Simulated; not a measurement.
Ca6Sb2PN in space group Fm-3m (No. 225; Ca on 24e, Sb on 8c, P on 4a, N on 4b) at seven volumes, r²SCAN (plane waves, PAW), atoms relaxed at each in a fixed cubic cell. One row is withheld.

| V (Å³/atom) | P (GPa) | gap on the k-mesh (eV) |
|---|---|---|
| 24.078 | 5.80 | 0.81 |
| 24.872 | 3.57 | 0.87 |
| 25.666 | ? | ? |
| 26.460 | 0.01 | 0.97 |
| 27.253 | -1.41 | 1.01 |
| 28.047 | -2.63 | 1.05 |
| 28.841 | -3.68 | 1.08 |

### Question
Fit the shown pressures and predict the withheld one.

### Answer
P = (3/2)B₀(x^(7/2) − x^(5/2))[1 + (3/4)(B′ − 4)(x − 1)] with x = (V₀/V)^(2/3). Least squares on the six rows gives V₀ = 26.464 Å³/atom, B₀ = 50.8 GPa, B′ = 3.99. At V = 25.666, x = 1.0206 and P = 1.65 GPa. The run itself gave 1.66 GPa.

### Question
Do the same for the gap.

### Answer
A parabola in y = ln(V/V₀) gives E_g = 0.97 + (1.5)y + (-2)y² eV; at y = -0.0306 that is 0.92 eV. The run gave 0.92 eV.

The start of the workflow was typed in or built on a structure type; neither database checked (COD, Materials Project) lists it. Whether it is the stable phase at ambient conditions was not checked. The r²SCAN relaxation kept the symmetry of its start; whether a distortion lowers the energy is not shown. Scalar-relativistic: spin–orbit coupling is off unless named, which matters more the heavier the elements.

Potentials: the later of the program's two PAW sets.
